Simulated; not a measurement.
Ti2O: predicting SCF behaviour

The cell (3 atoms) is Ti2O in the coordinates of a database entry, unrelaxed (space group P-3m1). Forces or pressure are large there, so the entry is far from the computed equilibrium and may be faulty or of a sample under other conditions. Source: COD entry 1532773; it may be a high-temperature, high-pressure or metastable form.

```yaml
crystal:
  lattice:
    - [2.91940, 0.00000, 0.00000]
    - [-1.45970, 2.52827, 0.00000]
    - [0.00000, 0.00000, 4.71300]
  atoms:
    - { symbol: Ti, position: [0.66667, 0.33333, 0.27874] }
    - { symbol: Ti, position: [0.33333, 0.66667, 0.72126] }
    - { symbol: O, position: [0.00000, 0.00000, 0.00000] }
```

Numbers behind element symbols give the atom's place in this list.

Method: DFT, PBE, PAW, plane waves, scalar-relativistic (development build ahead of 0.2.0).

```
Plane-wave cutoff : 420 eV
k-point mesh      : 8×8×4 (Γ-centred)
Occupations       : Fermi–Dirac smearing, 0.05 eV
Spin              : collinear, starting moments Ti1 1.00, Ti2 1.00 μB
```

The starting density is a sum of atomic densities. β is the mixing step of the charge; the magnetisation has a step of its own, which the program sets unless it is named.

A semilocal functional without U tends to delocalise d and f electrons, and can give a metal where the real compound is an insulator. Only one magnetic start was run, with no search, so the state need not be the lowest.

Default run: converged in 17 iterations, non-magnetic, no gap on the k-mesh. The search for lower states is off, and runs that name a mixer don't switch to direct minimisation.

**Question.** Outcome with MSR1 mixing, preconditioner Resta (limit 60 iterations)?

**Answer.** Converged in 17 iterations: the same free energy, Resta's filter was dropped, as the levels read as a metal's, so the mixing went unfiltered.

**Question.** Change to Broyden, β 0.4, magnetisation mixing 0.4 (limit 60 iterations). Does it converge, and to what?

**Answer.** Converged in 14 iterations: the same free energy.

**Question.** What happens with direct minimisation (limit 150 iterations)?

**Answer.** Converged in 13 iterations: the same free energy.

**Question.** Change to linear mixing, β 0.1, no preconditioner (limit 60 iterations). Does it converge, and to what?

**Answer.** Not converged after 60 iterations. 

**Question.** Rank these settings by the iterations they needed, fewest first.
A. Broyden, β 0.1, history 16, no preconditioner
B. linear mixing, β 0.3, no preconditioner
C. Broyden, β 0.4, magnetisation mixing 0.4
D. direct minimisation
E. MSR1 mixing, preconditioner none

**Answer.** D (13), C (14), E (17), A (28), B (34).

Run times: 8 timed runs behind this (inputs of 3 atoms; 1 unconverged or failed) lasted 1.8 to 4.5 s of wall time each (median 2.9 s), on 2 threads of Intel Xeon Platinum 8488C (Sapphire Rapids). Launch command: `dft run input.yaml --threads 2 --pin off --max-ram 5120MiB --backend cpu --events-out ev --progress --plain --runs-dir out`. The hosts were shared with other jobs.
